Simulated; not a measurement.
CHF3 on a (100) slab of W (Im-3m (No. 229)), 4 planes, outer planes W (top) and W (bottom), 1 a cell of 39.9 Å², relaxed and still whole (its atoms last):

```xyz
21
Lattice="6.3187 0.0000 0.0000 0.0000 6.3187 0.0000 0.0000 0.0000 24.6644" Properties=species:S:1:pos:R:3 pbc="T T T"
W     1.5797    4.7391    8.0000
W     1.5797    1.5797    8.0000
W     4.7391    4.7391    8.0000
W     4.7391    1.5797    8.0000
W     3.1594    3.1594    9.5797
W     3.1594    0.0000    9.5797
W     0.0000    3.1594    9.5797
W     0.0000    0.0000    9.5797
W     4.7663    1.5528   11.1906
W     4.7069    4.7690   11.1898
W     1.5499    1.6141   11.1923
W     1.6070    4.7093   11.1874
W     0.1947   -0.1848   12.6848
W    -0.1897    3.3546   12.6831
W     2.9639    0.1803   12.6810
W     3.3447    2.9747   12.7046
F     3.1123    1.4670   16.6475
C     2.3171    2.3679   16.0519
F     3.1319    3.2079   15.3055
F     1.7210    3.1221   16.9844
H     1.5944    1.8855   15.3733
```

Method: DFT PBE+D3(BJ), scalar-relativistic, plane waves, PAW. Plane waves to 420 eV, a k mesh through Γ of 3×3×1 on the computed 21-atom cell and Gaussian smearing (0.10 eV); no spin polarisation. A dipole correction removes the field between periodic images along c.

It binds with 0.44 eV a molecule against the clean slab and the free molecule (no zero-point or thermal terms); its shortest contact is F–W 2.62 Å. Take first-order desorption with no barrier to adsorption, no reaction on the face and an assumed prefactor of 10^13 s⁻¹.

**Question.** How long does a molecule stay at 573 K?

**Answer.** τ = ν⁻¹·exp(E/k_BT) with k_BT = 0.0494 eV: E/k_BT = 8.9, so τ ≈ 7×10^-10 s. At about one hit a site a second (10⁻⁶ mbar) the coverage is near τ × 1 s⁻¹, so a layer needs more than atmospheric pressure.

**Question.** Where does its peak lie in a desorption experiment heated at 2 K/s?

**Answer.** The peak obeys E/(k_B·T_p²) = (ν/β)·exp(−E/k_BT_p). Solving gives T_p ≈ 165 K (E/k_BT_p = 30.9). An error of 0.1 eV in E moves it by about 38 K, and larger molecules have larger prefactors, which lowers it.

**Question.** Is this physisorption or chemisorption?

**Answer.** The tightest contact, F–W 2.62 Å, is 1.20 times the sum of covalent radii, and deformation and lateral interaction add up to -0.16 eV; about 0.05 e cross the plane between them. It lies between the two: closer or more distorted than a van der Waals contact, longer than a covalent bond.

Spin polarisation was left out, and a magnetic state may lie lower. An atom lies near a switch of its D3 coefficient C6 between reference coordination numbers, so the dispersion energy changes steeply there and can make or shift the minimum.

Wall time of the runs, where recorded: PBE+D3(BJ) cell relaxation, 1.4 s; PBE+D3(BJ) single point (3 runs, 5 to 21 atoms), 3.8 to 34 s each; PBE+D3(BJ) relaxation (4 runs, 5 to 21 atoms), 15 s to 21 min each. They ran on 4 threads of Arm Neoverse V1 or Intel Xeon 6975P-C (Granite Rapids). Launch command of the longest: `dft run input.yaml --threads 4 --pin off --max-ram 10240MiB --backend cpu --events-out ev --progress --plain --runs-dir out`. The times give a sense of scale, and aren't a controlled comparison. The hosts were shared, so the times are rough. The program was a development build.
